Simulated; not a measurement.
All numbers below come from an electronic-structure code, DFT PBE, scalar-relativistic, plane waves, PAW. Settings: cutoff 420 eV, Γ-centred meshes spaced at most about 0.3 Å⁻¹, and about 0.25 Å⁻¹ or finer for metals (2π included), Gaussian smearing. No spin polarisation.

All energies are static (0 K, no zero-point motion).

Compare these two cells of TlSe₃, each relaxed at this level.

A.

```cif
data_structure
_symmetry_space_group_name_H-M 'Fm-3m'
_symmetry_Int_Tables_number 225
_cell_length_a 7.1906
_cell_length_b 7.1906
_cell_length_c 7.1906
_cell_angle_alpha 90.000
_cell_angle_beta 90.000
_cell_angle_gamma 90.000
_cell_volume 371.79
loop_
_atom_site_label
_atom_site_type_symbol
_atom_site_symmetry_multiplicity
_atom_site_Wyckoff_symbol
_atom_site_fract_x
_atom_site_fract_y
_atom_site_fract_z
_atom_site_occupancy
Tl1 Tl 4 a 0.00000 0.00000 0.00000 1
Se1 Se 4 b 0.50000 0.00000 0.00000 1
Se2 Se 8 c 0.25000 0.75000 0.75000 1
```

B.

```cif
data_structure
_symmetry_space_group_name_H-M 'Pm-3m'
_symmetry_Int_Tables_number 221
_cell_length_a 4.5887
_cell_length_b 4.5887
_cell_length_c 4.5887
_cell_angle_alpha 90.000
_cell_angle_beta 90.000
_cell_angle_gamma 90.000
_cell_volume 96.62
loop_
_atom_site_label
_atom_site_type_symbol
_atom_site_symmetry_multiplicity
_atom_site_Wyckoff_symbol
_atom_site_fract_x
_atom_site_fract_y
_atom_site_fract_z
_atom_site_occupancy
Tl1 Tl 1 a 0.00000 0.00000 0.00000 1
Se1 Se 3 c 0.00000 0.50000 0.50000 1
```

**Question.** Which form is favoured at zero pressure, and by what margin per atom?

**Answer.** A is lower, by 61 meV/atom. A has the BiF3 (D0_3) type, space group Fm-3m (No. 225), 23.2 Å³/atom and no gap on its mesh; B has space group Pm-3m (No. 221), 24.2 Å³/atom and no gap. Counting Se atoms around Tl (those within 1.25 times the shortest such distance or 1.15 times the sum of covalent radii; a plus sign parts nearer from farther groups; the shortest distance is added where it is long for a bond), A has Tl 8+6 and B has Tl 12 from 3.2 Å. The denser one is the lower, and pressure would at first widen the difference. Even the lower one lies +0.36 eV/atom against the reference forms of the elements (uncorrected), so neither is stable at this level. In A, around Tl lie 8 Se at 3.11 Å and 6 Se at 3.60 Å; Se on a site of symmetry m-3m has 8 Se at 3.11 Å and 6 Tl at 3.60 Å; Se on a site of symmetry -43m is surrounded by 4 Se at 3.11 Å, 4 Tl at 3.11 Å and 6 Se at 3.60 Å. In B, around Tl lie 12 Se at 3.24 Å; Se is surrounded by 4 Tl at 3.24 Å and 8 Se at 3.24 Å. Both come from invented guesses.

Spin–orbit coupling, which can matter for Tl, is left out. In Fm-3m, Pm-3m an odd number of electrons in the primitive cell allows no gap without spin; a larger cell or a magnetic state could open one. Cells relaxed within their symmetry can be saddle points.
